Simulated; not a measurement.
A starting guess for ZrFe₂:

```yaml
crystal:
  lattice:
    - [0.00000, 3.54350, 3.54350]
    - [3.54350, 0.00000, 3.54350]
    - [3.54350, 3.54350, 0.00000]
  atoms:
    - { symbol: Zr, position: [0.50000, 0.50000, 0.50000] }
    - { symbol: Zr, position: [0.75000, 0.75000, 0.75000] }
    - { symbol: Fe, position: [0.12500, 0.12500, 0.12500], spin: 4.0 }
    - { symbol: Fe, position: [0.62500, 0.12500, 0.12500], spin: 4.0 }
    - { symbol: Fe, position: [0.12500, 0.12500, 0.62500], spin: 4.0 }
    - { symbol: Fe, position: [0.12500, 0.62500, 0.12500], spin: 4.0 }
```

**Question.** What pressure does PBEsol (plane waves, PAW) find here?

**Answer.** -10.6 GPa.

**Question.** Cell and atoms are relaxed under the start's symmetry. What changes?

**Answer.** The volume shrinks by 6.8 % and the energy changes by -36 meV/atom; space group Fd-3m. Structure at the end of this first relaxation, on a coarse k-mesh:
```yaml
crystal:
  lattice:
    - [0.00000, 3.46095, 3.46095]
    - [3.46095, 0.00000, 3.46095]
    - [3.46095, 3.46095, 0.00000]
  atoms:
    - { symbol: Zr, position: [0.50000, 0.50000, 0.50000] }
    - { symbol: Zr, position: [0.75000, 0.75000, 0.75000] }
    - { symbol: Fe, position: [0.12500, 0.12500, 0.12500] }
    - { symbol: Fe, position: [0.62500, 0.12500, 0.12500] }
    - { symbol: Fe, position: [0.12500, 0.12500, 0.62500] }
    - { symbol: Fe, position: [0.12500, 0.62500, 0.12500] }
```

The workflow started from an entry of the Crystallography Open Database (COD). Its standing as an ambient phase is unchecked. Symmetry was held in the PBEsol relaxation, as lowered by the spin order; whether a distortion lowers the energy is not shown. The runs shown start from the moments given; the last run of the workflow is ferrimagnetic, chosen from 5 collinear starts compared on coarse meshes (ties went to the first, and starts can fall back to one state), not a proven ground state.

Potentials: the later of the program's two PAW sets.
